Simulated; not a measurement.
The start is a generated trial cell of Sb2S3 in the stibnite structure type. A full variable-cell relaxation at zero pressure is run with PBEsol (plane waves to 420 eV, PAW, scalar-relativistic). The first steps use a coarse 2×5×2 k-mesh.

Starting cell:
```
Sb2S3
1.0
   11.28200     0.00000     0.00000
    0.00000     3.82960     0.00000
    0.00000     0.00000    11.22500
Sb S
8 12
Cartesian
 10.95065   0.95740   1.95293
  5.30965   0.95740   3.65957
  0.33135   2.87220   9.27207
  5.97235   2.87220   7.56543
  7.32642   0.95740  10.82056
  1.68542   0.95740   6.01694
  3.95558   2.87220   0.40444
  9.59658   2.87220   5.20806
  3.29660   0.95740   2.15307
  8.93760   0.95740   3.45943
  7.98540   2.87220   9.07193
  2.34440   2.87220   7.76557
  5.08141   0.95740   9.84432
 10.72241   0.95740   6.99317
  6.20059   2.87220   1.38067
  0.55959   2.87220   4.23182
  7.04674   0.95740   6.29835
  1.40574   0.95740  10.53915
  4.23526   2.87220   4.92665
  9.87626   2.87220   0.68585
```

Problem. By how much does the energy per atom fall from start to end?

Solution. 0.005 eV/atom.

Problem. How does the volume per atom move from start to end?

Solution. -2.7 %, from 24.25 to 23.61 Å³/atom.

Problem. How do the shortest distances between atoms change?

Solution. The closest pairs of elements (up to four, under 3.6 Å), start → end: S–Sb 2.45 → 2.49 Å; S–S 3.41 → 3.30 Å.

Problem. Is the relaxed structure metallic? Give its gap.

Solution. 1.19 eV, indirect (valence top at Γ, conduction bottom at k = (0, 0, 0.3333)) (no spin-orbit coupling).

The space group stays Pnma (No. 62) (the run could not lower it); the end is AFLOW prototype A3B2_oP20_62_3c_2c (D5_8, as in Sb2S3), with 20 atoms in the primitive cell. Final values are on a 3×7×3 k-mesh of the relaxed cell. No spin polarisation in the result. Without spin-orbit coupling the bands of the heavy element are not split, so the gap can be far off.

The run could not lose the symmetry of its start.
